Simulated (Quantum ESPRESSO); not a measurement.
Field gradients of MoF$_{6}$ from PBE PAW (JTH datasets; density from pw.x of a modified build of Quantum ESPRESSO, gradients reconstructed from it by a script), 22.5 Ha, k-mesh 5×5×5 through Γ:

```
CELL_PARAMETERS angstrom
     -3.15151     3.15151     3.19902
      3.15151    -3.15151     3.19902
      3.15151     3.15151    -3.19902
ATOMIC_POSITIONS crystal
  Mo 0.00000 0.00000 0.00000
  F  0.71199 0.71199 0.00000
  F  0.28801 0.28801 0.00000
  F  0.00000 0.70801 0.70801
  F  0.00000 0.29199 0.29199
  F  0.70801 0.00000 0.70801
  F  0.29199 0.00000 0.29199
```
The cell was made here from a computed Materials Project entry: strained by +1 % along the cube axis and by -0.5 % across it, atoms relaxed (PBE without dispersion, pw.x of Quantum ESPRESSO, symmetry kept). The parent is MoF6 in Im-3m; whether this form has been observed was not checked. Stability against distortions was not tested. The run has no spin polarisation.

Vzz is the sum of three terms, each taken along its main axis: the smooth valence density, the ions (nucleus and frozen core) with the augmentation charges of all other spheres, and the all-electron minus smooth density in the atom's own sphere. The split hangs on the datasets.  Cores are frozen. Against all-electron runs on small test molecules, this scheme's |Vzz| missed by +6 % on Mo, −6 to +4 % (−29 % in KF) on F.

```tsv
site	smooth valence density	ions and other spheres	own sphere	Vzz (a.u.)
Mo (atom 1)	0.004	-0.004	…	…
F1 (atoms 2, 3)	-0.458	0.554	…	…
F2 (atoms 4, 5, 6, 7)	-0.474	0.568	…	…
```

Q: Complete the blanks.

A: 
- Mo (atom 1), own sphere: 0.040
- Mo (atom 1), Vzz (a.u.): 0.040
- F1 (atoms 2, 3), own sphere: 0.298
- F1 (atoms 2, 3), Vzz (a.u.): 0.393
- F2 (atoms 4, 5, 6, 7), own sphere: 0.285
- F2 (atoms 4, 5, 6, 7), Vzz (a.u.): 0.379
